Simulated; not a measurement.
## What DFT gives for HgPd

```
Pd Hg
1.0
     0.00000    2.73721    2.73721
     2.73721    0.00000    2.73721
     2.73721    2.73721    0.00000
Pd Hg
1 1
Direct
  0.25000 0.25000 0.25000
  0.00000 0.00000 0.00000
```

Single point with r2SCAN, no spin polarisation. Cutoff 500 eV, PAW datasets, 11×11×11 Γ-centred k mesh, methfessel-paxton filling (width 0.1862 eV).

**Formation energy.** 1.18 eV an atom against the elements' usual phases (free molecules for gases, crystals otherwise, with no correction for O₂ or N₂), so at this geometry it isn't bound against them. Relaxing would lower it.
**Stress.** The pressure is 39.5 GPa (compression positive), so with the atoms held at these fractions the cell would first expand.
**At the Fermi level.** It is a metal, with about 0.53 states/eV a cell as the mean within 0.25 eV of the Fermi level.
**Forces.** The forces vanish by the symmetry of the sites.
**Contacts.** Pd–Hg at 2.37 Å: least valence density 0.67 e/Å³ and ELF 0.21 there. These are pseudo-fields; inside the PAW spheres they differ from the all-electron ones.
**Charges.** Bader charges in e: Hg +0.07, Pd -0.07. In the mean Hg gives up most and Pd takes most.

Origin: a known structure type with other elements, at an estimated volume, so it need not be a known compound. Caveats: atoms or cell far from equilibrium; wide smearing.

It took 37 s on 1 thread of Intel(R) Xeon(R) Platinum 8375C CPU @ 2.90GHz (Ice Lake) (shared host), peak memory 0.55 GiB, starting from a saved density. The time holds forces, stress, Bader, DOS, bands, ELF.
